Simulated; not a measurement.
An input:

Input:
```yaml
crystal:
  lattice:
    - [7.1579695182, 2.1370149509, 0.0]
    - [-7.1579695182, 2.1370149509, 0.0]
    - [-0.6598982525, 0.0, 7.1122451876]
  atoms:
    - { symbol: K, position: [0.6343088206, 0.3656911794, 0.6310694598] }
    - { symbol: K, position: [0.3656911794, 0.6343088206, 0.3689305402] }
    - { symbol: Sb, position: [0.3173199276, 0.6826800724, 0.8680953003] }
    - { symbol: Sb, position: [0.6826800724, 0.3173199276, 0.1319046997] }
    - { symbol: Sb, position: [0.0522873452, 0.9477126548, 0.1824819723] }
    - { symbol: Sb, position: [0.9477126548, 0.0522873452, 0.8175180277] }
kpoints:
  mp_grid: { grid: [7, 7, 4] }
  band_path:
    path:
      - [[0.0, 0.0, 0.0], [0.2724749211, 0.2724749211, 0.0]]  # Γ-C
      - [[-0.2724749211, 0.7275250789, 0.0], [-0.5, 0.5, 0.0], [0.0, 0.0, 0.0], [-0.5, 0.5, 0.5], [-0.2683133356, 0.7316866644, 0.5]]  # C_2-Y_2-Γ-M_2-D
      - [[0.2683133356, 0.2683133356, 0.5], [0.0, 0.0, 0.5], [0.0, 0.0, 0.0]]  # D_2-A-Γ
      - [[0.0, 0.5, 0.5], [0.0, 0.0, 0.0], [0.0, 0.5, 0.0]]  # L_2-Γ-V_2
      - [VBM, CBM]
    npoints: 12
hamiltonian:
  xc: r2scan
  pseudopotentials: { kind: paw }
scf:
  n_extra_bands: 12
  convergence: { dr2_threshold: 0.0000000001 }
  occupations: { method: fixed }
checkpoint: { write: static.run }
output:
  forces: true
  stress: true
  eigenvalues: true
  cutoff_correction: 700 eV
  dos:
    e_range: [-15.0, 12.0]
    de: 0.05
    nscf_kmesh: { grid: [10, 10, 6] }
    projected: { site_lists: { cell: [K, Sb] } }
```

Problem. How many symmetry operations and irreducible k-points will the run report?

Solution. 4 operations, 60 of 196 k-points.

Problem. With a cutoff of 500 eV, how many plane waves at Γ?

Solution. 5523.

It took roughly 11 core-minutes on shared server cores.

Space group C2/m. The workflow started from a Materials Project entry (that database holds measured and hypothetical structures alike); the Crystallography Open Database copy checked does not list it. Its standing as an ambient phase is unchecked. The r²SCAN relaxation kept the symmetry of its start; whether a distortion lowers the energy is not shown. Spin–orbit coupling is left out wherever it is not named.

Potentials: the later of the program's two PAW sets.

The program is a plane-wave DFT code.
